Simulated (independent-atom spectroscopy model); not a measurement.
Simulated ion backscattering from a thin film (Rutherford cross sections with L'Ecuyer screening, mean atomic weights, no energy loss or resonances); ideal resolution, and atoms about as light as the ion give no peak. Conditions: 2.3 MeV ⁴He ions, scattering angle 170°.

Question: Which composition gives this spectrum?

| energy (keV) | relative intensity |
| --- | --- |
| 834 | 10.5 |
| 1803 | 20.7 |
| 1918 | 100.0 |
| 1965 | 44.7 |
| 2051 | 74.9 |

In this model the signal per atom, relative to the largest, is 0.0175 for the peak at 834, 0.277 for the peak at 1803, 0.445 for the peak at 1918, 0.597 for the peak at 1965, 1.00 for the peak at 2051.

A. SrLaZnRuO₆
B. Sr₃LaZnRuO₈
C. Sr₃La₃Zn₂RuO₁₂
D. Sr₂La₂ZnRuO₁₀

Answer: B. Assignments: 834 O, 1803 Zn, 1918 Sr, 1965 Ru, 2051 La. Intensity over signal per atom gives O 10.5/0.0175 ≈ 600, Zn 20.7/0.277 ≈ 75, Sr 100.0/0.445 ≈ 220, Ru 44.7/0.597 ≈ 75, La 74.9/1.00 ≈ 75, in the ratio 8 : 1 : 3 : 1 : 1.
